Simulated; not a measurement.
HgPd:
```yaml
crystal:
  lattice:
    - [3.07331, 0.00000, 0.00000]
    - [0.00000, 3.07331, 0.00000]
    - [0.00000, 0.00000, 3.80961]
  atoms:
    - { symbol: Hg, position: [0.00000, 0.00000, 0.00000] }
    - { symbol: Pd, position: [0.50000, 0.50000, 0.50000] }
```

Relaxed with PBE. Special points in fractions of this cell's reciprocal vectors: Γ (0.000, 0.000, 0.000); X (0.000, 0.500, 0.000); M (0.500, 0.500, 0.000); Z (0.000, 0.000, 0.500); R (0.000, 0.500, 0.500); A (0.500, 0.500, 0.500).

Problem. List the band energies nearest the Fermi level at these points for plane-wave PAW PBE.

Solution. In eV from the Fermi level; about four levels below and three above (degenerate sets whole), none deeper than 8.9 eV; points with the same levels are listed once.

```csv
k,below,above
Γ,-2.61 -1.45 -1.45 -1.29,2.50 7.67 8.08 8.08
X,-3.24 -3.18 -2.24 -1.82,0.24 9.36 9.58
M,-1.68 -1.65 -1.65 -0.77,0.16 0.16 2.88
Z,-2.18 -2.18 -1.80 -1.42,12.30 12.30 13.79
R,-1.44 -1.30 -1.28 -0.62,1.69 4.16 13.18
A,-3.72 -3.72 -1.60 -0.77,1.41 5.19 5.19
```

Space group P4/mmm (L1₀ or tetragonal B2). The workflow started from a Materials Project entry (that database holds measured and hypothetical structures alike); the Crystallography Open Database files this formula in space group No. 123, but the cells were not matched. Whether it is the stable phase at ambient conditions was not checked. The PBE relaxation kept the symmetry of its start; its stability against distortions is not shown here. The run is not spin-polarised. Scalar-relativistic: spin–orbit coupling is off unless named, which matters more the heavier the elements.

Potentials: the later of the program's two PAW sets.
